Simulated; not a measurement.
Relaxed SiSe2 (SiS2 type, space group Ibam):

```xyz
6
Lattice="-3.1507 4.6508 2.9278 3.1507 -4.6508 2.9278 3.1507 4.6508 -2.9278" Properties=species:S:1:pos:R:3 pbc="T T T"
Se     1.8579     3.4575     2.9278
Se     1.2928    -1.1933     2.9278
Se     1.8579     5.8441     0.0000
Se     1.2928     1.1933     0.0000
Si     0.0000     0.0000     4.3917
Si     0.0000     0.0000     1.4639
```

In this cell atom 2 (Se, nearest neighbour Si at 2.289 Å; its periodic images, 5.9 Å or more away, move with it) is moved by s towards the nearest neighbour, unit vector (-0.565, 0.521, -0.640); all other atoms and the cell stay fixed.

Calculation: PBEsol (plane waves to 420 eV, PAW, scalar-relativistic). k mesh 6×6×6 (Γ-centred), Fermi-Dirac smearing 0.05 eV. The energy includes the smearing's −TS. SiSe2 was relaxed with its symmetry unable to fall. ΔE is measured from the undisplaced structure.

```json
[
 {"s (Å)": "-0.230", "ΔE (meV/cell)": "255"},
 {"s (Å)": "-0.184", "ΔE (meV/cell)": "172"},
 {"s (Å)": "-0.138", "ΔE (meV/cell)": "102"},
 {"s (Å)": "-0.092", "ΔE (meV/cell)": "withheld"},
 {"s (Å)": "-0.046", "ΔE (meV/cell)": "13"},
 {"s (Å)": "0.000", "ΔE (meV/cell)": "0"},
 {"s (Å)": "0.046", "ΔE (meV/cell)": "14"},
 {"s (Å)": "0.092", "ΔE (meV/cell)": "60"},
 {"s (Å)": "0.138", "ΔE (meV/cell)": "143"},
 {"s (Å)": "0.184", "ΔE (meV/cell)": "269"},
 {"s (Å)": "0.230", "ΔE (meV/cell)": "448"}
]
```

Q: Fit a polynomial form (powers 2, 3, 4) to the given rows and predict ΔE at s = -0.092.

A: Least squares on the 10 given rows: ΔE = (6299)·s² + (7897)·s³ + (6506)·s⁴, in meV/cell with s in Å; root-mean-square residual 0.4 meV/cell. At -0.092 the fit gives 48 meV/cell; the calculation gives 48 meV/cell, the same to the digits shown. The quadratic term alone would give 53 meV/cell.

(A displaced cell: forces are minus the slopes of the energy, force constants its curvatures, and phonons follow from these.)
